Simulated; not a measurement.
Q: Each is relaxed and computed with PBE in a plane-wave PAW code. Which is the only one with a gap?
A. NbP, I4_1md (Nb on 4a, P on 4a)
B. LiNbO3, R3c (Li on 6a, Nb on 6a, O on 18b)
C. NbAs, CsCl type
D. NbC2, MoSi2 or CaC2 type

A: B, LiNbO3, R3c (Li on 6a, Nb on 6a, O on 18b). LiNbO3: gap 3.54 eV (indirect); NbAs: metal; NbP: metal; NbC2: metal. Constructed cells (a structure type filled with these elements, in neither database checked): NbAs, CsCl type. Typed or built starts, not in the databases checked: NbC2, MoSi2 or CaC2 type. All cells were relaxed under the symmetry of their starts (and spin orders); stability against distortions was not tested throughout. Rows with no word on spin ran without spin polarisation. Scalar-relativistic: spin–orbit coupling is off unless named, which matters more the heavier the elements.

Potentials: the earlier of the program's two PAW sets.
